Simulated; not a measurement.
Crystals of one structure type (CsCl type) and one family of elements, relaxed and computed with DFT-r²SCAN with PAW potentials; HSE06 gaps on those cells.

```csv
crystal,gap (eV),HSE06 gap (eV)
CsI,4.51,?
CsBr,5.19,5.60
RbCl,5.76,6.32
CsCl,5.91,6.53
```

Question: Fit a straight line to E_g(HSE06) against E_g and predict the withheld value.

Answer: Least squares on the 3 shown rows: E_g(HSE06) = 1.284 × E_g + (-1.066), with a scatter of 0.01. For CsI this gives 4.72. The run itself gave 4.79. CsI lies well below the range of the fitted gaps, so this is an extrapolation from three points, and their small scatter does not bound its error.

Not the usual ambient phase: RbCl, CsCl type. All cells were relaxed under the symmetry of their starts (and spin orders); stability against distortions was not tested throughout. Spin–orbit coupling is left out wherever it is not named.

Potentials: the later of the program's two PAW sets.
